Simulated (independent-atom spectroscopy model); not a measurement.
**X-ray reflectivity of CuO / Co / PbS / MgO**

Model calculation of the specular X-ray reflectivity by Parratt recursion with Névot-Croce roughness and Henke factors; no beam divergence or background; θ is the grazing angle of incidence, not 2θ. Photon energy 10000 eV; layers from the top.

```
layer  density (g/cm³)  thickness (nm)  roughness of its top (nm)
  CuO             5.91            5.24                       0.63
   Co             8.58            45.6                       0.23
  PbS             7.24            2.38                       0.66
  MgO             3.58       substrate                       0.14
```

(θ (°), log₁₀ R): (0.060, -0.02), (0.070, -0.02), (0.080, -0.02), (0.090, -0.03), (0.100, -0.03), (0.110, -0.03), (0.120, -0.04), (0.130, -0.04), (0.140, -0.05), (0.150, -0.05), (0.160, -0.05), (0.170, -0.06), (0.180, -0.06), (0.190, -0.07), (0.200, -0.08), (0.210, -0.08), (0.220, -0.09), (0.230, -0.10), (0.240, -0.11), (0.250, -0.12), (0.260, -0.14), (0.270, -0.16), (0.280, -0.18), (0.290, -0.21), (0.300, -0.26), (0.310, -0.33), (0.320, -0.45), (0.330, -0.66), (0.340, -0.89), (0.350, -1.19), (0.360, -1.40), (0.370, -1.53), (0.380, -1.91), (0.390, -2.28), (0.400, -2.16), (0.410, -2.30), (0.420, -3.05), (0.430, -3.12), (0.440, -2.58), (0.450, -2.63)

The reflectivity stays below one half from 0.31° on. Away from its ends the grid shows 2 minima deeper than 0.02 in log₁₀ R, and log₁₀ R is -2.6 at 0.45°.
